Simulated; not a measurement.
Two runs on SrTl

The geometry is COD entry 1540774, unchecked; take it as a test cell. It is an old determination, and later ones may differ.

First run: DFT, r2SCAN, PAW with the program's default frozen-core files, scalar-relativistic.

Command: `dft run input.yaml --threads 1 --pin off --max-ram 2048MiB --backend cpu --events-out ev --progress --plain --runs-dir out` The run took 20 s on 1 thread of AMD EPYC 7R43 64-Core Processor (Zen 3) (shared host), peak memory 0.56 GiB.

```yaml
crystal:
  lattice:
    - [4.032, 0.0, 0.0]
    - [0.0, 4.032, 0.0]
    - [0.0, 0.0, 4.032]
  atoms:
    - { symbol: Sr, position: [0.0, 0.0, 0.0] }
    - { symbol: Tl, position: [0.5, 0.5, 0.5] }
kpoints:
  mp_grid: { grid: [8, 8, 8] }
scf:
  occupations: { method: fermi_dirac, width: 0.05 }
hamiltonian:
  xc: r2scan
  pseudopotentials: { kind: paw }
output:
  forces: true
  stress: true
  efg: { contact_densities: true }
relax:
  f_tol: 0.005
  max_steps: 80
  cell: {}
```

Result: converged; relaxed volume 33.538 Å³/atom; 20 SCF iterations in all.

Spin–orbit coupling is left out, though it moves levels of the heavy atoms by tenths of an eV or more.

The input is then changed:

```diff
@@ -8,5 +8,5 @@
     - { symbol: Tl, position: [0.5, 0.5, 0.5] }
 kpoints:
-  mp_grid: { grid: [8, 8, 8] }
+  mp_grid: { grid: [6, 6, 6] }
 scf:
   occupations: { method: fermi_dirac, width: 0.05 }
@@ -22,3 +22,5 @@
   max_steps: 80
   cell: {}
+basis:
+  ecutrho_ratio: 4
```

(1) What does the second run give?

Results:

(1) It converged; energy at zero smearing -8.9 meV/atom from the first run; relaxed volume 33.763 Å³/atom; 22 SCF iterations in all.
